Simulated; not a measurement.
KF (rock salt), relaxed with PBE (plane waves, PAW): a = 5.421 Å, b = 5.421 Å, c = 5.421 Å, α = 90.00°, β = 90.00°, γ = 90.00°.

| Property | Value |
|---|---|
| gap (eV) | 5.96 |
| B₀ by P(V) fit (GPa) | 29.0 |

Q: The same phase is relaxed and computed with HSE06 in the same code. What are the cell and these values now?

A: a = b = c = 5.3702 Å, α = β = γ = 90.00°.

- gap (eV) = 8.10
- B₀ by P(V) fit (GPa) = 31.6

All cells were relaxed under the symmetry of their starts (and spin orders); stability against distortions was not tested throughout.

Potentials: the earlier of the program's two PAW sets. The files were generated under PBE; for other functionals the program regenerates the frozen cores, and for LDA and PBEsol the local potential too.

The program is a plane-wave DFT code.
